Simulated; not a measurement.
Molecular dynamics on a 2×2×1 supercell (16 atoms) of TlLaO2 (ordering on rocksalt), relaxed with r2SCAN. Forces come from PBE: constant energy and volume (NVE), velocities drawn at 1300 K, steps of 2 fs. Classical nuclei, no spin polarisation; a few dozen steps show the first response, not equilibrium. The structure comes from a prototype and may be hypothetical.

```yaml
crystal:
  lattice:
    - [7.5614709124, 0.0, 0.0]
    - [0.0, 7.5614709124, 0.0]
    - [0.0, 0.0, 5.0308833908]
  atoms:
    - { symbol: Tl, position: [0.0, 0.0, 0.0] }
    - { symbol: O, position: [0.0, 0.0, 0.5] }
    - { symbol: La, position: [0.25, 0.25, 0.5] }
    - { symbol: O, position: [0.25, 0.25, 0.0] }
    - { symbol: Tl, position: [0.0, 0.5, 0.0] }
    - { symbol: O, position: [0.0, 0.5, 0.5] }
    - { symbol: La, position: [0.25, 0.75, 0.5] }
    - { symbol: O, position: [0.25, 0.75, 0.0] }
    - { symbol: Tl, position: [0.5, 0.0, 0.0] }
    - { symbol: O, position: [0.5, 0.0, 0.5] }
    - { symbol: La, position: [0.75, 0.25, 0.5] }
    - { symbol: O, position: [0.75, 0.25, 0.0] }
    - { symbol: Tl, position: [0.5, 0.5, 0.0] }
    - { symbol: O, position: [0.5, 0.5, 0.5] }
    - { symbol: La, position: [0.75, 0.75, 0.5] }
    - { symbol: O, position: [0.75, 0.75, 0.0] }
kpoints:
  mp_grid: { grid: [2, 2, 4] }
hamiltonian:
  xc: pbe
scf:
  occupations: { method: fermi_dirac, width: 0.112 }
md:
  ensemble: nve
  temperature: 1300
  timestep: 2.0
  n_steps: 40
  initial_velocities: maxwell_boltzmann
  seed: 3282
```

Run as `dft run input.yaml --threads 4 --pin off --max-ram 3686MiB --backend cpu --events-out ev --progress --plain --runs-dir out`. It ended after 7.6 min on 4 threads of Arm Neoverse N1, on a shared host, load about 0.9 per core; peak host memory 1.1 GiB.

```csv
step,t (fs),T (K),free energy F from step 0 (meV/atom),kinetic energy (meV/atom),largest force (eV/Å)
0,0,1300,0.0,157.5,0.00
1,2,1298,0.2,157.3,0.19
2,4,1294,0.8,156.8,0.38
3,6,1286,1.7,155.9,0.58
4,8,1276,2.9,154.6,0.79
5,10,1263,4.5,153.1,1.01
6,12,1249,6.2,151.3,1.24
7,14,1232,8.2,149.3,1.47
8,16,1215,10.3,147.2,1.70
9,18,1196,12.6,145.0,1.92
10,20,1177,14.9,142.7,2.13
11,22,1158,17.2,140.3,2.30
12,24,1139,19.6,138.0,2.44
13,26,1119,21.9,135.6,2.54
14,28,1100,24.3,133.2,2.59
15,30,1080,26.6,130.9,2.60
16,32,1060,29.1,128.4,2.55
17,34,1039,31.6,125.9,2.47
18,36,1016,34.4,123.1,2.38
19,38,993,37.1,120.4,2.66
20,40,971,39.8,117.7,2.83
21,42,951,42.3,115.2,2.87
22,44,933,44.4,113.1,2.77
23,46,918,46.2,111.3,2.53
24,48,906,47.7,109.8,2.31
25,50,898,48.7,108.8,2.59
26,52,894,49.2,108.4,2.86
27,54,897,48.9,108.7,3.08
28,56,907,47.6,109.9,3.23
29,58,926,45.3,112.2,3.29
30,60,953,42.1,115.5,3.26
31,62,986,38.0,119.5,3.15
32,64,1022,33.6,123.8,2.98
33,66,1058,29.3,128.2,2.76
34,68,1091,25.3,132.2,2.53
35,70,1118,21.9,135.5,2.29
36,72,1141,19.2,138.2,2.06
37,74,1158,17.2,140.3,1.85
38,76,1171,15.6,141.8,1.92
39,78,1181,14.4,143.1,2.02
```

The temperature starts at 1300 K, is lowest at step 26 (894 K, 52 fs) and ends at 1181 K. The atoms start on their lattice sites with kinetic energy alone, so much of it first passes into potential energy. The conserved energy stays within 0.09 meV an atom. The job's limit cut the run after 39 of 40 steps.

Positions (Å) and forces (eV/Å) at step 39:
```
Tl   0.139   0.235   0.119     0.127  -0.469  -0.021
O   -0.245  -0.675   2.740    -0.261   0.184   0.133
La   2.148   2.018   2.710    -0.861  -0.847  -0.646
O    1.876   2.474   0.246    -0.259  -0.775  -0.286
Tl   0.023   3.900  -0.012    -0.454   0.274  -0.641
O   -0.062   3.499   2.231    -0.680  -0.252   0.897
La   1.594   5.596   2.524     1.140   0.927  -0.127
O    2.017   5.400   0.333    -0.715   0.456   0.117
Tl   3.801  -0.157  -0.233    -1.310   0.950   0.234
O    2.872  -0.033   2.134     0.063   0.450   0.108
La   5.718   1.816   2.387     1.032  -1.050   0.009
O    5.747   1.670  -0.432     0.171   0.169  -0.110
Tl   3.707   3.876  -0.037     0.865   0.115  -0.588
O    4.020   3.258   2.222     0.260   0.317   0.095
La   5.633   5.371   2.680    -0.399   0.446  -0.457
O    5.331   6.136   0.579     1.281  -0.895   1.283
```
